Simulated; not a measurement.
A plane-wave DFT run (scalar-relativistic PAW potentials unless the input names others): input and command.

```yaml
crystal:
  lattice:
    - [4.8982550612, 0.0, 0.0]
    - [-2.4491275306, 4.2420133172, 0.0]
    - [0.0, 0.0, 24.2411474766]
  atoms:
    - { symbol: Sc, position: [0.6666666667, 0.3333333333, 0.3064011593] }
    - { symbol: Al, position: [0.3333333333, 0.6666666667, 0.3197210776] }
    - { symbol: Sc, position: [0.0, 0.0, 0.3689851079] }
    - { symbol: Sc, position: [0.3333333333, 0.6666666667, 0.4403736995] }
    - { symbol: Al, position: [0.6666666667, 0.3333333333, 0.4328367535] }
    - { symbol: Sc, position: [0.0, 0.0, 0.4999999969] }
    - { symbol: Sc, position: [0.6666666667, 0.3333333333, 0.5596263065] }
    - { symbol: Al, position: [0.3333333333, 0.6666666667, 0.5671632449] }
    - { symbol: Sc, position: [0.0, 0.0, 0.6310148926] }
    - { symbol: Sc, position: [0.3333333333, 0.6666666667, 0.6935988346] }
    - { symbol: Al, position: [0.6666666667, 0.3333333333, 0.6802789267] }
basis:
  ecutwfc: 420
kpoints:
  mp_grid: { grid: [9, 8, 2] }
hamiltonian:
  xc: pbe
scf:
  occupations: { method: gaussian, width: 0.1 }
  max_iter: 80
output:
  forces: true
  eigenvalues: true
efield:
  axis: 3
  dipole_correction: true
  ramp_width: 0.04
```

```bash
dft run input.yaml --threads 1 --pin off --max-ram 3072MiB --backend cpu --events-out ev --progress --plain --runs-dir out
```

Abridged log:
```
Warning: crystal.symmetry: narrowed to the stabiliser of the k-point mesh — unitary ops 6 → 1; excluded 5 operations that carry a point of the 9×8×2 mesh (shift [0, 0, 0]) off the mesh (the run samples exactly the mesh kpoints.mp_grid names, as under crystal.symmetry.detect: false, and its converged state has the mesh's symmetry, not the crystal's; ε∞, the Born charges and the force constants of a linear response (`dielectric:` by the response, `phonons.method: dfpt`) are averaged over those of the crystal's operations that the state keeps within a tolerance, where `mesh_tensors`, `unaveraged_ ...
Pseudopotentials: kind: paw
Pseudopotential: Sc, paw, valence charge 11, recommended cutoff 420 eV (normal)
Pseudopotential: Al, paw, valence charge 3, recommended cutoff 420 eV (normal)
Functional definition: PBE
Crystal: 11 atoms, lattice volume = 503.694 Å³
Basis set: ecut = 420 eV, 9831 PW (Γ), exchange–correlation on 72×72×360 points (8 copies of the dense FFT grid, shifted against one another)
Bands: 56, of which v1, the nominal top of the filled ones, is band 45 counted from 1 (44 counted from 0)
Symmetry: 1 space group operations
k-points: 74 of 144 (time reversal used)
Initial density: superposition of atomic densities (neutral atoms: chi_scale 0, normalization atom), corrected by the library's trained network
Initial wavefunctions: pseudopotential atomic-orbital guess
Functional: x = pbe(κ = 0.804, μ = 0.21951497), c = pbe(β = 0.06672455)
SCF iter   1: F=—  HF=-17101.137870 eV  |F-HF|=—  |Δ(HF+E_count)|=         —  Δρ=5.74e-3  dr2=2.00e0  ethr=1.77e-3  p= 0.000 e·Å  D=-1.49e-8 V/Å  ΔV_dip=0.00 eV  dr2_dipole=2.24e-7  V_vac-E_F(+/−)=3.59/3.59 eV  ⟨swp⟩=6.9  Hψ=18521  notcnv=0
efield: sawtooth ramp at fractional position 0.9800 (placed from the atoms, in the widest stretch of the axis that holds none; the zero of the levels goes with the place), width 0.0400; the density the first Hamiltonian is built on has a dipole p =  0.000 e·Å; the dipole correction subtracts the counter field D = -1.49e-8 V/Å, which shifts the + side's vacuum level by +0.00 eV against the − side's; the planar-averaged density in the ramp window peaks in size at 4.8e-6 e/Å³
SCF iter   2: F=—  HF=-17101.082647 eV  |F-HF|=—  |Δ(HF+E_count)|=   5.52e-2  Δρ=1.47e-3  dr2=4.84e-2  ethr=1.77e-3  p= 0.000 e·Å  D=-1.67e-5 V/Å  ΔV_dip=0.00 eV  dr2_dipole=2.26e-6  V_vac-E_F(+/−)=3.56/3.56 eV  ⟨swp⟩=1.7  Hψ=4913  notcnv=0  defer=60
SCF iter   3: F=—  HF=-17101.084053 eV  |F-HF|=—  |Δ(HF+E_count)|=   1.41e-3  Δρ=6.03e-4  dr2=8.27e-3  ethr=5.43e-5  p= 0.000 e·Å  D=-1.88e-7 V/Å  ΔV_dip=0.00 eV  dr2_dipole=2.78e-9  V_vac-E_F(+/−)=3.58/3.58 eV  ⟨swp⟩=2.0  Hψ=4812  notcnv=0  defer=162
SCF iter   4: F=—  HF=-17101.084134 eV  |F-HF|=—  |Δ(HF+E_count)|=   8.05e-5  Δρ=2.52e-4  dr2=9.17e-4  ethr=9.30e-6  p= 0.000 e·Å  D=-3.75e-7 V/Å  ΔV_dip=0.00 eV  dr2_dipole=1.57e-11  V_vac-E_F(+/−)=3.59/3.59 eV  ⟨swp⟩=1.6  Hψ=4059  notcnv=0  defer=162
SCF iter   5: F=—  HF=-17101.084100 eV  |F-HF|=—  |Δ(HF+E_count)|=   3.35e-5  Δρ=9.27e-5  dr2=9.86e-5  ethr=1.03e-6  p= 0.000 e·Å  D=-3.95e-7 V/Å  ΔV_dip=0.00 eV  dr2_dipole=1.25e-10  V_vac-E_F(+/−)=3.59/3.59 eV  ⟨swp⟩=2.0  Hψ=4879  notcnv=0  defer=162
SCF iter   6: F=—  HF=-17101.084048 eV  |F-HF|=—  |Δ(HF+E_count)|=   5.26e-5  Δρ=3.28e-5  dr2=1.10e-5  ethr=1.11e-7  p=0.000 e·Å  D=2.17e-7 V/Å  ΔV_dip= 0.00 eV  dr2_dipole=7.30e-11  V_vac-E_F(+/−)=3.59/3.59 eV  ⟨swp⟩=2.0  Hψ=5412  notcnv=0  defer=137
SCF iter   7: F=—  HF=-17101.084047 eV  |F-HF|=—  |Δ(HF+E_count)|=   6.81e-7  Δρ=9.17e-6  dr2=6.88e-7  ethr=1.24e-8  p=0.000 e·Å  D=1.05e-8 V/Å  ΔV_dip= 0.00 eV  dr2_dipole=1.48e-13  V_vac-E_F(+/−)=3.59/3.59 eV  ⟨swp⟩=2.0  Hψ=5728  notcnv=0  defer=137
SCF iter   8: F=-17101.084047 eV  HF=-17101.084047 eV  |F-HF|=1.64e-8  |Δ(HF+E_count)|=   6.38e-8  Δρ=2.54e-6  dr2=5.61e-8  ethr=1.12e-10  p= 0.000 e·Å  D=-2.36e-8 V/Å  ΔV_dip=0.00 eV  dr2_dipole=4.99e-14  V_vac-E_F(+/−)=3.59/3.59 eV  ⟨swp⟩=17.7  Hψ=19247  notcnv=0
SCF 1 converged in 8 iterations: F = -17101.084047 eV  dr2 = 5.61e-8
SCF converged after 8 iterations
Free energy (F): -17101.084047 eV
Harris-Foulkes:  -17101.084047 eV  (|F-HF|=1.64e-8)
Internal energy: -17101.032144 eV  (E = F + TS)
E sigma→0 (E₀):  -17101.058096 eV
Entropy (-TS):   -0.051903 eV (-4.718 meV/atom)
Fermi energy:    2.270398 eV
Dipole field:    D = 0.000000 V/Å  (p = 0.000000 e·Å, saw-weighted, corrected)
Work function:   Φ+ = 3.5876 eV   Φ− = 3.5876 eV
Levels:          The Fermi level and band energies are counted from a zero that moves with the ramp; work functions are not
--- Forces (eV/Å), atoms counted from 1 ---
  atom   1  Sc    -0.00090802     0.00059512     0.01339430
  atom   2  Al     0.00124093    -0.00112518    -0.00897257
  atom   3  Sc    -0.00125460     0.00083371    -0.00293846
  atom   4  Sc     0.00093376    -0.00163830     0.01339408
  atom   5  Al     0.00043327     0.00029698     0.01062693
  atom   6  Sc     0.00000003     0.00000000     0.00000053
  atom   7  Sc    -0.00093381     0.00163832    -0.01339451
  atom   8  Al    -0.00043324    -0.00029698    -0.01062693
  atom   9  Sc     0.00125464    -0.00083374     0.00293844
  atom  10  Sc     0.00090804    -0.00059527    -0.01339417
  atom  11  Al    -0.00124096     0.00112527     0.00897233
```

One setting here is unusual or wrong in general: a mesh that breaks the symmetry (kpoints.mp_grid.grid: [9, 9, 1] → [9, 8, 2]). For this cell it did little harm to the result: the run converged in 8 SCF iterations with an energy at zero smearing 0.05 meV/atom below the reference's, largest force 0.014 eV/Å, no gap on the mesh. The program drops the symmetry operations that the mesh breaks, which leaves more k-points to solve, 74 here. A reference run on usual settings, whose relaxation ended at this geometry, converged, and the end of its own relaxation has largest force 0.014 eV/Å, no gap on the mesh.

Cost: 3 timed runs behind this (inputs of 6 to 11 atoms) took 40 s to 2.6 min of wall time each, on one thread of Intel Xeon 6975P-C (Granite Rapids), where recorded. For example: PBE cell relaxation (6 atoms), 40 s; PBE relaxation (11 atoms), 2.6 min. The times give a sense of scale, and aren't a controlled comparison. Some hosts were shared, and the program was a development build.
